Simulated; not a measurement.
Input file for the program:

Input:
```yaml
crystal:
  lattice:
    - [1.8255343122, -7.172198691, 0.0]
    - [1.8255343122, 7.172198691, 0.0]
    - [0.0, 0.0, 3.63586473]
  atoms:
    - { symbol: Si, position: [0.9447330738, 0.0552669262, 0.75] }
    - { symbol: Si, position: [0.0552669262, 0.9447330738, 0.25] }
    - { symbol: Si, position: [0.2498547148, 0.7501452852, 0.75] }
    - { symbol: Si, position: [0.7501452852, 0.2498547148, 0.25] }
    - { symbol: Hf, position: [0.6047179513, 0.3952820487, 0.75] }
    - { symbol: Hf, position: [0.3952820487, 0.6047179513, 0.25] }
kpoints:
  mp_grid: { grid: [12, 12, 11] }
  band_path:
    path:
      - [[0.0, 0.0, 0.0], [-0.5, 0.5, 0.0], [-0.266196284, 0.733803716, 0.0]]  # Γ-Y-C_0
      - [[0.266196284, 0.266196284, 0.0], [0.0, 0.0, 0.0], [0.0, 0.0, 0.5], [0.266196284, 0.266196284, 0.5]]  # Σ_0-Γ-Z-A_0
      - [[-0.266196284, 0.733803716, 0.5], [-0.5, 0.5, 0.5], [-0.5, 0.5, 0.0]]  # E_0-T-Y
      - [[0.0, 0.0, 0.0], [0.0, 0.5, 0.0], [0.0, 0.5, 0.5], [0.0, 0.0, 0.5], [-0.5, 0.5, 0.5]]  # Γ-S-R-Z-T
    npoints: 10
basis: { xc_grid: 2 }
hamiltonian:
  xc: pbesol
  pseudopotentials: { kind: paw }
scf:
  n_extra_bands: 12
  convergence: { dr2_threshold: 0.0000000001 }
  occupations: { method: gaussian, width: 0.05 }
checkpoint: { write: metal.run }
output:
  forces: true
  stress: true
  eigenvalues: true
  cutoff_correction: 700 eV
  dos:
    e_range: [-15.0, 12.0]
    de: 0.05
    nscf_kmesh: { grid: [18, 18, 17] }
    projected: { site_lists: { cell: [Hf, Si] } }
```

Output (shortened):

```
basis.fft_grid_basis auto: the FFT boxes are laid along the combinations [[1, 1, 0], [0, 1, 0], [0, 0, 1]] of the cell's own vectors, 3.651, 7.401 and 3.636 Å …
Pseudopotential: Si, paw, valence charge 4
Pseudopotential: Hf, paw, valence charge 26
Functional definition: PBEsol
Crystal: 6 atoms, lattice volume = 95.209 Å³
Basis set: ecut = 420 eV, 1861 PW (Γ), FFT grids on a1+a2, a2, a3, exchange–correlation on 50×100×50 points (8 copies of the dense FFT grid, shifted against one another)
Bands: 46, of which v1, the nominal top of the filled ones, is band 34 counted from 1 (33 counted from 0)
Symmetry: 8 space group operations
Space group: Cmcm (ITA 63), of the structure as read, at distance tolerance 4.6e-5 Å
k-points: 258 of 1584
SCF iter   1: F=—  HF=-33686.017421 eV  |F-HF|=—  |Δ(HF+E_count)|=         —  Δρ=4.66e-3  dr2=7.12e-2  ethr=1.77e-3  ⟨swp⟩=5.6  Hψ=44842  notcnv=0  defer=195
preconditioner: auto → Kerker (q_TF=auto, 2.579 Å⁻¹)
SCF iter   2: F=—  HF=-33686.009813 eV  |F-HF|=—  |Δ(HF+E_count)|=   7.61e-3  Δρ=2.71e-3  dr2=2.70e-2  ethr=1.05e-4  ⟨swp⟩=1.1  Hψ=13975  notcnv=0  defer=507
SCF iter   3: F=—  HF=-33686.005816 eV  |F-HF|=—  |Δ(HF+E_count)|=   4.00e-3  Δρ=3.91e-4  dr2=6.01e-4  ethr=3.96e-5  ⟨swp⟩=2.0  Hψ=13965  notcnv=0  defer=507
SCF iter   4: F=—  HF=-33686.005865 eV  |F-HF|=—  |Δ(HF+E_count)|=   4.88e-5  Δρ=3.67e-4  dr2=1.49e-4  ethr=8.84e-7  ⟨swp⟩=2.0  Hψ=19295  notcnv=0  defer=507
SCF iter   5: F=—  HF=-33686.005678 eV  |F-HF|=—  |Δ(HF+E_count)|=   1.87e-4  Δρ=8.69e-5  dr2=2.67e-5  ethr=2.19e-7  ⟨swp⟩=2.0  Hψ=19299  notcnv=0  defer=507
SCF iter   6: F=—  HF=-33686.005672 eV  |F-HF|=—  |Δ(HF+E_count)|=   6.19e-6  Δρ=3.70e-5  dr2=2.04e-6  ethr=3.92e-8  ⟨swp⟩=2.0  Hψ=17164  notcnv=0  defer=507
SCF iter   7: F=—  HF=-33686.005674 eV  |F-HF|=—  |Δ(HF+E_count)|=   1.83e-6  Δρ=1.15e-5  dr2=2.23e-7  ethr=2.99e-9  ⟨swp⟩=2.0  Hψ=19367  notcnv=0  defer=563
SCF iter   8: F=—  HF=-33686.005674 eV  |F-HF|=—  |Δ(HF+E_count)|=   5.66e-8  Δρ=2.89e-6  dr2=7.89e-9  ethr=3.27e-10  ⟨swp⟩=2.0  Hψ=19302  notcnv=0  defer=567
SCF iter  10: F=-33686.005674 eV  HF=-33686.005674 eV  |F-HF|=1.46e-11  |Δ(HF+E_count)|=  8.00e-11  Δρ=1.20e-7  dr2=1.53e-11  ethr=1.00e-12  ⟨swp⟩=9.1  Hψ=50806  notcnv=0
SCF 1 converged in 10 iterations: F = -33686.005674 eV  dr2 = 1.53e-11
NSCF: frozen V_eff on 114 k-points
NSCF: frozen V_eff on 819 k-points
SCF converged after 10 iterations
Free energy (F): -33686.005674 eV
Harris-Foulkes:  -33686.005674 eV  (|F-HF|=1.46e-11)
Internal energy: -33686.004290 eV  (E = F + TS)
E sigma→0 (E₀):  -33686.004982 eV
Entropy (-TS):   -0.001384 eV (-0.231 meV/atom)
Estimated correction to a cutoff of 700 eV: -0.003726 eV
Fermi energy:    15.949361 eV
--- Per-component energies (eV) ---
  E_band       = 15.059223
  E_kinetic    = 1021.871240
  E_local      = -13012.360906  (includes V_loc(G=0)·N_el)
  E_nonlocal   = -2374.567189
  E_hartree    = 6138.833704
  E_xc         = -821.169465
  E_vxc        = -728.841030  (∫ρ·V_xc dr)
  E_paw        = -15609.352282  (= ΣΔE_a)
  E_vpaw       = 2831.289732  (= ΣTr[D̂ρ^β])
  E_aug_tail   = 0.000022  (compensation charges beyond the density's cutoff)
  E_ewald      = -9031.887838
  E_core_change = 2.628426  (= ΣΔE_core)
  E_smearing   = -0.001384  (= −TS)
  E_closure    = 0.000000  (closes the sum)
  Σ components = -33686.005674   (vs F -33686.005674, Δ=0.00e0)
  [band-id]    e_kinetic+e_local+e_nonlocal+2·e_hartree+e_vxc+e_vpaw+e_augmentation_tail = 15.059276   (vs E_band 15.059223, Δ=5.33e-5)
--- Forces (eV/Å), atoms counted from 1 ---
  atom   1  Si     0.00000000     0.00015576     0.00000000
  atom   2  Si     0.00000000    -0.00015576     0.00000000
  atom   3  Si     0.00000000    -0.00023527     0.00000000
  atom   4  Si     0.00000000     0.00023527     0.00000000
  atom   5  Hf     0.00000000    -0.00014830     0.00000000
  atom   6  Hf     0.00000000     0.00014830     0.00000000
  max |Σ_I F_I| component: 2.78e-17 eV/Å
--- Stress (GPa, compression-positive) ---
       -0.003008       0.000000       0.000000
        0.000000       0.000903       0.000000
        0.000000       0.000000      -0.003029
  P = ⅓ Tr σ = -0.0017 GPa (-0.017 kbar)
--- Band table (eV; the first three rows and the last of 258) ---
  k-point 0: bands = ["-45.9275", "-45.9220", "-14.7782", "-14.6797", "-14.6602", "-14.6397", "-14.6354", "-14.6031", "3.0184", "4.0438", "4.0539", "4.0570", "4.0598", "4.0611", "4.0630", "4.0646", "4.0681", "4.0697", "4.0727", "4.0749", "4.0753", "4.0821", …
  k-point 1: bands = ["-45.9271", "-45.9218", "-14.7751", "-14.6783", "-14.6595", "-14.6574", "-14.6297", "-14.6141", "3.1225", "4.0449", "4.0534", "4.0575", "4.0602", "4.0612", "4.0634", "4.0635", "4.0691", "4.0699", "4.0717", "4.0751", "4.0766", "4.0817", …
  k-point 2: bands = ["-45.9260", "-45.9214", "-14.7672", "-14.6893", "-14.6743", "-14.6579", "-14.6422", "-14.6303", "3.4290", "4.0489", "4.0518", "4.0575", "4.0609", "4.0615", "4.0625", "4.0639", "4.0695", "4.0716", "4.0720", "4.0756", "4.0793", "4.0808", …
  k-point 257: bands = ["-45.9218", "-45.9210", "-14.7835", "-14.7832", "-14.6710", "-14.6590", "-14.6585", "-14.6555", "4.0399", "4.0436", "4.0545", "4.0551", "4.0625", "4.0635", "4.0649", "4.0670", "4.0756", "4.0763", "4.0781", "4.0805", "4.0815", "4.0818", …
```

Cost: roughly 4 core-minutes on shared cores.

Symmetry was held in the PBEsol relaxation. The run is not spin-polarised. Spin–orbit coupling is left out wherever it is not named.

Potentials: the later of the program's two PAW sets.

The program is a plane-wave DFT code.
